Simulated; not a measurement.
A starting guess for MgTiNO:

```xyz
8
Lattice="2.9889 0.0000 0.0000 0.0000 2.9889 0.0000 0.0000 0.0000 8.4540" Properties=species:S:1:pos:R:3 pbc="T T T"
Ti     0.0000     0.0000     0.0000
N      1.4945     1.4945     0.0000
Ti     1.4945     1.4945     2.1278
N      0.0000     0.0000     2.1278
Mg     0.0000     0.0000     4.2555
O      1.4945     1.4945     4.2555
Mg     1.4945     1.4945     6.3548
O      0.0000     0.0000     6.3548
```

Spin-polarised; directions of the starting spins, atom by atom: ↑ 0 ↑ 0 0 0 0 0.

**Question.** What pressure and largest force component does DFT-PBEsol with PAW potentials find here?

**Answer.** -2.4 GPa and 2.01 eV/Å.

**Question.** Cell and atoms are relaxed under the start's symmetry. What changes?

**Answer.** The volume shrinks by 0.6 % and the energy changes by -27 meV/atom; space group P4/nmm (from P4mm). Structure at the end of this first relaxation, on a coarse k-mesh:
```xyz
8
Lattice="2.9520 0.0000 0.0000 0.0000 2.9520 0.0000 0.0000 0.0000 8.6138" Properties=species:S:1:pos:R:3 pbc="T T T"
Ti     0.0000     0.0000     0.0994
N      1.4760     1.4760     0.0041
Ti     1.4760     1.4760     2.0831
N      0.0000     0.0000     2.1784
Mg     0.0000     0.0000     4.3332
O      1.4760     1.4760     4.3398
Mg     1.4760     1.4760     6.4631
O      0.0000     0.0000     6.4565
```

The start of the workflow was typed in or built on a structure type; neither database checked (COD, Materials Project) lists it. Whether it is the stable phase at ambient conditions was not checked. Symmetry was held in the PBEsol relaxation; its stability against distortions is not shown here. The workflow began spin-polarised and lost its moments.

Potentials: the earlier of the program's two PAW sets. The files were generated under PBE; for other functionals the program regenerates the frozen cores, and for LDA and PBEsol the local potential too.
